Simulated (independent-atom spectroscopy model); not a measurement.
FeAs: electron backscattering and penetration

Material: FeAs, density 7.86 g/cm³ (from a cell in the Crystallography Open Database). Simulated by single-scattering Monte Carlo in a thick homogeneous target (6000 tracks per energy, so values carry statistical noise): Dirac partial-wave elastic cross sections of free atoms and continuous slowing down by the Joy-Luo formula, without straggling or secondary electrons. Tracks are followed down to 3 % of the beam energy or 100 eV, whichever is larger.

Beam tilt 45° from the normal.

```tsv
beam (keV)	backscatter coefficient	mean exit energy / beam energy	depth holding 99 % of tracks (nm)	median deposition depth (nm)	radius holding 90 % of exits (nm)
2	0.41	0.71	31	7.7	17
7	0.41	0.73	200	55	120
15	0.43	0.74	680	190	420
```

Run: 0.82 s of CPU time on 1 thread of Intel(R) Xeon(R) Processor @ 2.60GHz (shared host), peak memory 0.87 GiB.
